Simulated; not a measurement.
## Vacancy on the P site of ThP (rocksalt structure)

Computed with an electronic-structure code (plane waves, PAW, 420 eV cutoff): PBE, scalar-relativistic, no spin polarisation, 2×2×2 k-mesh, Gaussian smearing of 0.05 eV; PAW files: the program's generated set soft_2.

The start was a prototype's sites filled with these elements; the Crystallography Open Database holds the compound in this structure.

One P atom is removed from a 2×2×2 supercell (16 sites) at the volume of the relaxed crystal; the cell stays neutral and its atoms are relaxed. The perfect supercell:

```
CELL_PARAMETERS angstrom
0.00000 5.85783 5.85783
5.85783 0.00000 5.85783
5.85783 5.85783 0.00000
ATOMIC_POSITIONS crystal
Th 0.25000 0.25000 0.25000
P 0.00000 0.00000 0.00000
Th 0.25000 0.25000 0.75000
P 0.00000 0.00000 0.50000
Th 0.25000 0.75000 0.25000
P 0.00000 0.50000 0.00000
Th 0.25000 0.75000 0.75000
P 0.00000 0.50000 0.50000
Th 0.75000 0.25000 0.25000
P 0.50000 0.00000 0.00000
Th 0.75000 0.25000 0.75000
P 0.50000 0.00000 0.50000
Th 0.75000 0.75000 0.25000
P 0.50000 0.50000 0.00000
Th 0.75000 0.75000 0.75000
P 0.50000 0.50000 0.50000
```

**Question.** What does it cost to form the vacancy, with the atom put into elemental P in its standard state?

**Answer.** 4.12 eV. So small a cell and so coarse a mesh can leave errors of tenths of an eV, and no corrections are included. The vacancy's nearest images are 8.3 Å away.

The relaxed cell with the vacancy (pressure -1.8 GPa against -0.2 GPa without it; gap zero (metallic) against zero (metallic)):

```
CELL_PARAMETERS angstrom
0.00000 5.85783 5.85783
5.85783 0.00000 5.85783
5.85783 5.85783 0.00000
ATOMIC_POSITIONS crystal
Th 0.24736 0.25264 0.24736
P 0.00000 0.00000 0.00000
Th 0.24736 0.25264 0.75264
P 0.00000 0.00000 0.50000
Th 0.25000 0.75000 0.25000
P 0.00000 0.50000 0.00000
Th 0.24736 0.74736 0.75264
P 0.00000 0.50000 0.50000
Th 0.75264 0.25264 0.24736
P 0.50000 0.00000 0.00000
Th 0.75000 0.25000 0.75000
Th 0.75264 0.74736 0.24736
P 0.50000 0.50000 0.00000
Th 0.75264 0.74736 0.75264
P 0.50000 0.50000 0.50000
```

A hop into the vacancy was tried too, but its band gave no sound barrier (unconverged, held by symmetry or too near the vacancy's images), so it is left out.

For elements this heavy, spin–orbit coupling would shift levels and gaps; it isn't included here. The cell is a metal with an odd number of electrons, and spin polarisation wasn't tried. The k-mesh is coarse, so small energy differences aren't converged.

Timing: 3 timed runs behind this (inputs of 15 to 16 atoms) needed 1.4 to 82 s of wall time each, on 8 threads (processor not recorded). For example: PBE single point (16 atoms), 1.4 s; PBE relaxation (15 atoms), 5 s. Launch command: `dft run input.yaml --threads 8 --pin off --max-ram 12288MiB --backend cpu --events-out ev --progress --plain --runs-dir out`. This isn't a like-for-like benchmark. The program was a development build.
